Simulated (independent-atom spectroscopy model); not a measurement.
# Ion backscattering of Ba₂ZnSi₂O₇

Material: Ba₂ZnSi₂O₇, density 4.549 g/cm³ (from a DFT-relaxed cell). Simulated ion backscattering from a thin film (Rutherford cross sections with L'Ecuyer screening, mean atomic weights, no energy loss or resonances); ideal resolution, and atoms about as light as the ion give no peak.

Conditions: 3 MeV ⁷Li ions, scattering angle 165°.

```
energy (keV)  assignment  relative intensity  kinematic factor  cross section (b/sr)
         471           O                 4.8            0.1570                0.0567
        1099          Si                 5.6            0.3665                 0.232
        1964          Zn                14.2            0.6547                  1.17
        2454          Ba               100.0            0.8179                  4.14
```

Question: How do the shares of the listed intensity compare with the atomic fractions?

Answer: Ba: 80.3 % of the intensity, 16.7 % of the atoms; Zn: 11.4 % of the intensity, 8.3 % of the atoms; Si: 4.5 % of the intensity, 16.7 % of the atoms; O: 3.8 % of the intensity, 58.3 % of the atoms. The Rutherford cross section grows roughly as Z².
